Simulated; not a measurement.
The cell whose phonons are given is a generated cell of BePd: the first start was made by placing the elements on the sites of a structure type, and the end was not matched to a known phase here, so it may be hypothetical.

Phonons of a relaxed structure of BePd by density-functional perturbation theory (low response-accuracy setting, no LO–TO term) at Γ and zone-boundary points with q components 0 or ½ of the primitive reciprocal vectors. Method: PBE (plane waves to 420 eV, PAW, scalar-relativistic). Γ-centred k-mesh 20×20×20, Fermi–Dirac smearing 0.05 eV. The values are rounded to 5 cm⁻¹; in metals and narrow-gap cells they move by 10 % and more with mesh and smearing.

```
BePd
1.0
    1.42439     0.82237     3.44018
   -1.42439     0.82237     3.44018
    0.00000    -1.64474     3.44018
Be Pd
1 1
Direct
  0.00000   0.00000   0.00000
  0.50000   0.50000   0.50000
```

Space group R-3m (No. 166).

| q | wavenumbers (cm⁻¹; i marks imaginary) |
|---|---|
| Γ | 0 (×3), 250 (×2), 445 |
| L (½, 0, 0) | 90, 115, 205, 320, 345, 505 |
| F (½, ½, 0) | 155i, 10i, 175, 250, 275, 435 |
| T (½, ½, ½) | 65 (×2), 130, 320 (×2), 565 |

Q: What do these wavenumbers say about the structure?

A: It is dynamically unstable: imaginary modes at F (½, ½, 0) (155i cm⁻¹).

Q: The atoms are displaced along the most unstable mode at F (½, ½, 0) (largest move 0.15 Å) and cell and atoms are relaxed. What results?

A: The pattern moves Be by 1.00, Pd by 0.41 (largest amplitude of each element, relative to the largest of all) and lowers the symmetry to P2₁/m (No. 11) in a cell of 4 atoms. On relaxation it does not go back: it reaches Cmcm (No. 63), AFLOW prototype AB_oC8_63_c_c (B33, as in CrB), 0.22 eV/atom below the parent; volume -5.6 %.

Space group Cmcm (No. 63); a = 2.8981 Å, b = 8.5560 Å, c = 3.6829 Å, α = β = γ = 90.00°

```csv
atom,site,symmetry,x,y,z
Be,4c,m2m,0.0000,0.0810,0.2500
Pd,4c,m2m,0.0000,0.3572,0.2500
```
(The calculation used a cell of 4 atoms; values per cell refer to that cell.)

No spin polarisation in the result.
